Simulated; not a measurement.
Method: DFT PBE, scalar-relativistic, plane waves, PAW. Settings: cutoff 420 eV, Γ-centred meshes spaced at most about 0.3 Å⁻¹, and about 0.25 Å⁻¹ or finer for metals (2π included), Gaussian smearing. Collinear spin in cells that started with moments and kept them past the coarse steps, no spin elsewhere.

Temperature and zero-point effects are left out. All come from trial cells, and lower structures may exist.

Task: These unrelaxed guesses for TaMn2B4 are each relaxed within their symmetry. Order them by the energy at which they end, lowest first.
1.

```xyz
7
Lattice="3.5805 0.0000 0.0000 -1.7902 3.1008 0.0000 0.0000 0.0000 7.0894" Properties=species:S:1:pos:R:3 pbc="T T T"
Ta    0.0000    2.0672    3.5447
Mn    0.0000    2.0672    6.1679
Mn    0.0000    2.0672    0.9215
B     0.0000    0.0000    2.2294
B     0.0000    0.0000    4.8600
B     1.7902    1.0336    0.0000
B     1.7902    1.0336    3.5447
```

2.

```xyz
7
Lattice="3.6588 0.0000 0.0000 -1.8294 3.1686 0.0000 0.0000 0.0000 7.2271" Properties=species:S:1:pos:R:3 pbc="T T T"
Ta    0.0000    0.0000    0.0000
Mn    0.0000    0.0000    5.0581
Mn    0.0000    0.0000    2.1690
B     1.8294    0.0000    3.6136
B    -0.9147    1.5843    3.6136
B     0.9147    1.5843    3.6136
B     0.0000    0.0000    3.6136
```

Result: 1 (ends in P-6m2, 0 meV/atom), 2 (ends in P6/mmm, 169 meV/atom). Even the lowest end lies +0.96 eV/atom against the elements.

These runs have no spin–orbit coupling, which can matter for Ta. Another magnetic order may lie lower. Trial moments died out on the coarse mesh in P-6m2; another magnetic start might hold. Cells relaxed within their symmetry can be saddle points. Some candidate types were left out of the draw beforehand, so a known form may be missing.

Wall times with 7 atoms in the input, where recorded: PBE single point, 25 s; PBE cell relaxation (2 runs), 95 s to 2.4 min each. They ran on one thread of Intel Xeon at 2.7 GHz. Launch command: `dft run input.yaml --threads 1 --pin off --max-ram 2560MiB --backend cpu --events-out ev --progress --plain --runs-dir out`. The times give a sense of scale, and aren't a controlled comparison. The hosts were shared, so the times are rough. The program was a development build.
